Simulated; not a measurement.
A starting guess for Mg:

```
CELL_PARAMETERS angstrom
      3.21000     0.00000     0.00000
     -1.60500     2.77994     0.00000
      0.00000     0.00000     5.21304
ATOMIC_POSITIONS crystal
  Mg 0.33333 0.66667 0.75000
  Mg 0.66667 0.33333 0.25000
```

Question: What pressure does PBE+D3(BJ) (plane waves, PAW) find here?

Answer: -2.4 GPa.

Question: Cell and atoms are relaxed under the start's symmetry. What changes?

Answer: The volume shrinks by 6.7 % and the energy changes by -13 meV/atom; space group P6_3/mmc. Structure at the end of this first relaxation, on a coarse k-mesh:
```
CELL_PARAMETERS angstrom
      3.15253     0.00000     0.00000
     -1.57627     2.73017     0.00000
      0.00000     0.00000     5.04235
ATOMIC_POSITIONS crystal
  Mg 0.33333 0.66667 0.75000
  Mg 0.66667 0.33333 0.25000
```

Symmetry was held in the PBE+D3(BJ) relaxation. The pairwise dispersion correction was not fitted to metals.

Potentials: the later of the program's two PAW sets.
